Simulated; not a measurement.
W2CS2:
```
CELL_PARAMETERS angstrom
      3.27749     0.00000     0.00000
     -1.63874     2.83839     0.00000
      0.00000     0.00000    37.00000
ATOMIC_POSITIONS crystal
  S  0.33333 0.66667 0.42775
  W  0.66667 0.33333 0.47136
  C  0.00000 0.00000 0.50000
  W  0.33333 0.66667 0.52864
  S  0.66667 0.33333 0.57225
```
The layer is periodic in x and y and isolated along z.

Relaxed with PBE.

Question: Decompose the optical modes at Γ and say which are infrared and Raman allowed.

Answer: Point group -3m: 2A1g + 2A2u + 2Eg + 2Eu. Infrared: A2u, Eu. Raman: A1g, Eg.

Question: Assign frequencies (DFPT, plane-wave PAW PBE).

Answer: Eg 129, A1g 182, Eg 245, Eu 259, A2u 328, A1g 371, A2u 516, Eu 682 cm⁻¹.

Space group P-3m1 (M2XT2 MXene (fcc sites)-type). The layer was typed in or built on a layer type; whether it exists free-standing was not checked. Symmetry was held in the PBE relaxation; its stability against distortions is not shown here. The run is not spin-polarised. As this level gives no gap, phonon frequencies hold no LO–TO term and depend on the k-mesh and smearing (Fermi–Dirac, 0.1 eV here). Scalar-relativistic: spin–orbit coupling is off unless named, which matters more the heavier the elements.

Potentials: the later of the program's two PAW sets.
